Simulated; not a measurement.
Ta₂NO₂:
```yaml
crystal:
  lattice:
    - [2.96624, 0.00000, 0.00000]
    - [-1.48312, 2.56884, 0.00000]
    - [0.00000, 0.00000, 36.00000]
  atoms:
    - { symbol: O, position: [0.00000, 0.00000, 0.42959] }
    - { symbol: Ta, position: [0.66667, 0.33333, 0.46125] }
    - { symbol: N, position: [0.00000, 0.00000, 0.50000] }
    - { symbol: Ta, position: [0.33333, 0.66667, 0.53875] }
    - { symbol: O, position: [0.00000, 0.00000, 0.57041] }
```
The layer is periodic in x and y and isolated along z.

In-plane strain on the r²SCAN+D4-relaxed layer, atoms relaxed; the unnamed program at the r²SCAN+D4 level (PAW). The unstrained and equally strained layers are held in P-3m1, while strain along x alone lowers the symmetry to C2/m and frees the atoms to shift in the plane as well. No larger cell was tried, so longer-wave buckling under compression is not allowed; words on stability below refer to the unstrained layer.

```json
[
 {"strain x / y (%)": "-4 / -4", "ΔE (meV/atom)": "88.2", "tension xx (N/m)": "-24.87", "tension yy (N/m)": "-24.87", "thickness (Å)": "5.21", "work function (eV)": "6.74"},
 {"strain x / y (%)": "-2 / -2", "ΔE (meV/atom)": "21.3", "tension xx (N/m)": "-11.63", "tension yy (N/m)": "-11.63", "thickness (Å)": "5.13", "work function (eV)": "6.49"},
 {"strain x / y (%)": "-1 / 0", "ΔE (meV/atom)": "(withheld)", "tension xx (N/m)": "(withheld)", "tension yy (N/m)": "(withheld)", "thickness (Å)": "(withheld)", "work function (eV)": "(withheld)"},
 {"strain x / y (%)": "0 / 0", "ΔE (meV/atom)": "0.0", "tension xx (N/m)": "0.00", "tension yy (N/m)": "0.00", "thickness (Å)": "5.07", "work function (eV)": "6.27"},
 {"strain x / y (%)": "1 / 0", "ΔE (meV/atom)": "0.4", "tension xx (N/m)": "2.95", "tension yy (N/m)": "2.44", "thickness (Å)": "5.06", "work function (eV)": "6.23"},
 {"strain x / y (%)": "2 / 2", "ΔE (meV/atom)": "20.0", "tension xx (N/m)": "10.11", "tension yy (N/m)": "10.11", "thickness (Å)": "5.01", "work function (eV)": "6.10"},
 {"strain x / y (%)": "4 / 4", "ΔE (meV/atom)": "(withheld)", "tension xx (N/m)": "(withheld)", "tension yy (N/m)": "(withheld)", "thickness (Å)": "(withheld)", "work function (eV)": "(withheld)"}
]
```

Problem. Fill in the missing entries.

Solution. 
- 4 / 4, ΔE (meV/atom): 77.0
- 4 / 4, tension xx (N/m): 18.70
- 4 / 4, tension yy (N/m): 18.70
- 4 / 4, thickness (Å): 4.97
- 4 / 4, work function (eV): 5.94
- -1 / 0, ΔE (meV/atom): -0.4
- -1 / 0, tension xx (N/m): -2.42
- -1 / 0, tension yy (N/m): -3.29
- -1 / 0, thickness (Å): 5.09
- -1 / 0, work function (eV): 6.28

Space group P-3m1 (M2XT2 MXene (hcp sites)-type). The layer was typed in or built on a layer type; whether it exists free-standing was not checked. The cell was relaxed with r²SCAN+D4 under the symmetry of its start; the negative ΔE at -1 / 0, from a start without tension, shows that this symmetric layer is not an energy minimum: once the symmetry is broken, the atoms shift to a lower energy. The ΔE values are therefore not purely elastic energies. The workflow began spin-polarised and lost its moments. Scalar-relativistic: spin–orbit coupling is off unless named, which matters more the heavier the elements.

Potentials: the later of the program's two PAW sets.
